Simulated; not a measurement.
A: BeO (wurtzite), a = b = 2.690 Å, c = 4.370 Å, α = β = 90.00°, γ = 120.00°
B: SiC (wurtzite), a = 3.0753 Å, b = 3.0753 Å, c = 5.0482 Å, α = 90.00°, β = 90.00°, γ = 120.00°
C: hypothetical PbS (space group P6_3/mmc), a = b = 5.001 Å, c = 5.982 Å, α = β = 90.00°, γ = 120.00°

Scan: energy over volume and axial ratio (atoms clamped). One method and one kind of scan serve all of them; meshes and ranges differ. All were relaxed with their symmetry unable to fall. PbS was placed on the wurtzite prototype; in this space group it isn't among the measured cells at hand, so it is a hypothetical phase, unless it forms under other conditions; the measured ambient cells at hand have space group No. 225. Spin-orbit coupling is left out. The relaxation of PbS began in P6_3mc and ended in this group.

Task: Order them by modulus against c/a change at fixed volume, (3/4V)·∂²E/∂(ln c/a)² (fitted) (lowest first) at the level r2SCAN (plane waves to 500 eV, PAW, scalar-relativistic).

Result: C (47 GPa), A (221 GPa), B (291 GPa)

(A scan under strain: stresses follow from slopes of the energy per volume, elastic moduli from its curvatures.)
